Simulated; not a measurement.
hypothetical Al (diamond), conventional cell a = b = c = 5.995 Å, α = β = γ = 90.00°. The calculation uses the primitive cell of 2 atoms, to which meshes and values per cell refer.

Two coordinates are scanned: the volume, and the ratio of the stretch along z (the conventional c axis) to the stretch across it. Atoms keep their fractional coordinates.

Calculation: PBEsol (plane waves to 420 eV, PAW, scalar-relativistic). k mesh 13×13×13 (Γ-centred), Fermi-Dirac smearing 0.05 eV. The energy includes the smearing's −TS. With partly filled bands, the response to shear is sensitive to the k mesh, so small differences along c/a are uncertain. Al was placed on the diamond prototype; in this space group it isn't among the measured cells at hand, so it is a hypothetical phase, unless it forms under other conditions; the measured ambient cells at hand have space group No. 225. Al was relaxed with its symmetry unable to fall. The zero of ΔE is the relaxed starting cell.

| ΔE (eV/atom) | V/V₀ = 0.960 | V/V₀ = 0.980 | V/V₀ = 1.000 | V/V₀ = 1.020 | V/V₀ = 1.040 |
|---|---|---|---|---|---|
| (c/a)/(c/a)₀ = 0.880 | … | … | … | … | … |
| (c/a)/(c/a)₀ = 0.940 | -0.001 | -0.005 | -0.006 | -0.004 | 0.000 |
| (c/a)/(c/a)₀ = 1.000 | 0.006 | 0.001 | 0.000 | 0.001 | 0.005 |
| (c/a)/(c/a)₀ = 1.060 | -0.002 | -0.006 | -0.007 | -0.005 | -0.001 |
| (c/a)/(c/a)₀ = 1.120 | … | -0.024 | -0.024 | … | … |

Q: Fill in the missing entries.

A: 
- (c/a)/(c/a)₀ = 0.880, V/V₀ = 0.960: -0.020
- (c/a)/(c/a)₀ = 0.880, V/V₀ = 0.980: -0.022
- (c/a)/(c/a)₀ = 0.880, V/V₀ = 1.000: -0.022
- (c/a)/(c/a)₀ = 0.880, V/V₀ = 1.020: -0.019
- (c/a)/(c/a)₀ = 0.880, V/V₀ = 1.040: -0.014
- (c/a)/(c/a)₀ = 1.120, V/V₀ = 0.960: -0.022
- (c/a)/(c/a)₀ = 1.120, V/V₀ = 1.020: -0.021
- (c/a)/(c/a)₀ = 1.120, V/V₀ = 1.040: -0.016

(A scan under strain: stresses follow from slopes of the energy per volume, elastic moduli from its curvatures.)
